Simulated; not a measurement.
**AcSe (zincblende structure): a workflow**

The computed numbers are results of r²SCAN, scalar-relativistic (no spin polarisation) in a plane-wave PAW code at 600 eV, Γ-centred 8×8×8 mesh, 0.05 eV Gaussian smearing. The datasets are the program's generated set soft_2.

The cell came from substitution into a structure type; whether the compound takes it is for experiment to say.

The start:

```xyz
2
Lattice="0.0000 3.5253 3.5253 3.5253 0.0000 3.5253 3.5253 3.5253 0.0000" Properties=species:S:1:pos:R:3 pbc="T T T"
Ac    0.0000    0.0000    0.0000
Se    1.7626    1.7626    1.7626
```

The first steps of the search for zero pressure:

| run | level | k-mesh | kind | V (Å³/atom) | P (GPa) | gap on the mesh (eV) |
| --- | --- | --- | --- | --- | --- | --- |
| 1 | PBE | 6×6×6 | fixed cell | 43.81 | -0.4 | metal |

(1) At which volume does r²SCAN reach zero pressure?

Answer:

(1) 43.19 Å³/atom, about 1.4 % under the start.

The steps that followed:

| run | level | k-mesh | kind | V (Å³/atom) | P (GPa) | E − E(final) (meV/atom) | gap on the mesh (eV) |
| --- | --- | --- | --- | --- | --- | --- | --- |
| 2 | PBE | 6×6×6 | fixed cell | 43.63 | -0.2 | – | metal |
| 3 | PBE | 6×6×6 | fixed cell | 43.36 | 0.0 | – | metal |
| 4 | r²SCAN | 8×8×8 | fixed cell | 43.36 | -0.1 | 0.1 | metal |
| 5 | r²SCAN | 8×8×8 | fixed cell | 43.19 | 0.1 | 0.0 | metal |

The final structure (symmetry read at 0.01 Å). The structure is cubic, space group F-43m (No. 216). The conventional cell has a = 7.017 Å, b = 7.017 Å, c = 7.017 Å, α = 90.00°, β = 90.00°, γ = 90.00°. Around Ac (site symmetry -43m) lie 4 Se at 3.04 Å. Se (site symmetry -43m) is surrounded by 4 Ac at 3.04 Å. (Neighbours are counted to 15 % beyond the shortest distance.)

- At the final geometry the gap, band path included, is zero (metallic).
- The equation of state gives B0 = 42 GPa.
- Against the elements' standard states, run alike and uncorrected, the formation energy is -1.64 eV/atom.
- The runs in the table took roughly 2.2 core-minutes.

**Why it comes out so.**

With 37 valence electrons in the calculation's cell and no magnetic order, the bands, two electrons each, can't all be full or empty: band theory demands a metal. A formal count (Ac³⁺, Se²⁻) leaves 1 electron a formula unit beyond the anions' closed shells. It goes into the bands above the anion p states, which fits the metal found.

These numbers lack spin–orbit coupling. Spin polarisation wasn't tried.
